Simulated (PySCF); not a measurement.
What different calculations give for F4Ti (SMILES [F][Ti]([F])([F])[F])

```tsv
quantity	value	level	conditions
dipole moment	0.00 D	HF/def2-TZVP, PySCF	[1]
dipole moment	0.00 D	r2SCAN/def2-TZVP, PySCF	[1]
highest occupied level	-18.04 eV	HF/def2-TZVP, PySCF	[1]
highest occupied level	-10.44 eV	PBE/def2-TZVP, PySCF	[1]
highest occupied level	-10.98 eV	r2SCAN/def2-TZVP, PySCF	[1]
mean static polarisability	23.7 bohr³	HF/def2-TZVP, PySCF	[1]
mean static polarisability	31.5 bohr³	PBE/def2-TZVP, PySCF	[1]
mean static polarisability	30.2 bohr³	r2SCAN/def2-TZVP, PySCF	[1]
orbital gap	19.52 eV	HF/def2-TZVP, PySCF	[1]
orbital gap	6.46 eV	PBE/def2-TZVP, PySCF	[1]
orbital gap	6.99 eV	r2SCAN/def2-TZVP, PySCF	[1]
```

[1] gas phase, geometry B3LYP-D3(BJ)/def2-SVP.

Read each number with its level of theory.
